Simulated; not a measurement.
## Trial structures of CsBBr4

CsBBr4 was placed in 7 structures, borrowed from other compounds or built from prototypes, and relaxed with PBEsol and then r2SCAN+rVV10 in a PAW code, symmetry kept. Energies are static, from a final single point; gaps are the least over its mesh and special points. All cells are spin-unpolarised, without nuclear motion, and some may be hypothetical.

| start | ends in | volume (Å³/atom) | energy, r2SCAN+rVV10 (meV/atom) | gap, r2SCAN+rVV10 (eV) | shaken (PBEsol) |
| --- | --- | --- | --- | --- | --- |
| NaHoF4 type (No. 123) | P4/mmm | 31.68 | 1280 | metal | falls 1162 meV |
| BaSrI4 type (No. 166) | R-3m | 32.22 | 537 | 1.70 | falls 557 meV |
| AlSbO4 type (No. 65) | Cmmm | 36.13 | 646 | 2.50 | falls 592 meV |
| BPO4 type (No. 82) | I-4 | 31.35 | 0 | 5.22 | returns (12 atoms) |
| InPS4 type (No. 82) | I-4 | 31.36 | 0 | 5.22 | returns (12 atoms) |
| NdInCu4 type (No. 216) | F-43m | 31.48 | 1602 | metal | falls 1533 meV |
| CaPbI4 type (No. 12) | C2/m | 32.21 | 441 | 2.53 | falls 447 meV |

Energies count from the lowest cell; the last column tells what a randomly displaced small cell does when relaxed without symmetry, which tests only the distortions that fit it.

Of the symmetric cells the lowest is the one started from InPS4 type (No. 82), which ends in I-4 (No. 82), 441 meV an atom below the next (CaPbI4 type (No. 12)). With PBEsol some shaken cells land within 15 meV an atom of the lowest symmetric one. Other structures, not tried here, could lie lower.

The start from BPO4 type (No. 82) relaxes into the same structure as InPS4 type (No. 82). The falls are PBEsol's, in meV an atom on the shaken cell's own mesh; a cell that falls isn't a minimum, and its place in the table may change once it distorts.

The cells in order of energy (the first three):
- InPS4 type (No. 82): I-4, 31.36 Å³ an atom. Cs is surrounded by 12 Br at 3.67–4.08 Å; B is surrounded by 4 Br at 2.03 Å; Br is surrounded by 1 B at 2.03 Å and 3 Cs at 3.67–4.08 Å.
- CaPbI4 type (No. 12): C2/m, 32.21 Å³ an atom. Cs is surrounded by 10 Br at 3.61–3.92 Å; B is surrounded by 6 Br at 1.81–3.20 Å; Br is surrounded by 2 B at 3.20 Å and 1 Br at 3.29 Å and 3 Cs at 3.61–3.79 Å; Br is surrounded by 1 B at 1.81 Å and 1 Br at 3.29 Å and 2 Cs at 3.92 Å.
- BaSrI4 type (No. 166): R-3m, 32.22 Å³ an atom. Cs is surrounded by 14 Br at 3.62–4.17 Å; B is surrounded by 2 Br at 1.79 Å; Br is surrounded by 1 B at 1.79 Å and 1 Br at 3.11 Å and 3 Cs at 3.77 Å; Br is surrounded by 1 Br at 3.11 Å and 4 Cs at 3.62–4.17 Å.

The lowest symmetric cell:
```
CELL_PARAMETERS angstrom
-4.09521 4.09521 2.80477
4.09521 -4.09521 2.80477
4.09521 4.09521 -2.80477
ATOMIC_POSITIONS crystal
Cs 0.00000 0.00000 0.00000
B 0.75000 0.25000 0.50000
Br 0.13774 0.54742 0.77333
Br 0.77409 0.36441 0.22667
Br 0.63559 0.86226 0.40968
Br 0.45258 0.22591 0.59032
```

Spin-orbit coupling is left out.

Wall-clock times: r2SCAN+rVV10 single point (7 runs, 6 atoms), 17 to 37 s each on 2 threads; PBEsol relaxation (14 runs, 6 to 12 atoms), 11 s to 2.7 min each on 2 threads, plus one NVIDIA H100 GPU for 7 of the runs; r2SCAN+rVV10 relaxation (7 runs, 6 atoms), 37 s to 2.9 min each on 2 threads. They ran on 2 threads of AMD EPYC 7R13 (Zen 3), plus one NVIDIA H100 GPU for 7 of the runs. Launch command of the longest: `dft run input.yaml --threads 2 --pin off --max-ram 29491MiB --backend cpu --events-out ev --progress --plain --runs-dir out`. The times give a sense of scale, and aren't a controlled comparison. The hosts were shared, so the times are rough. The program was a development build.
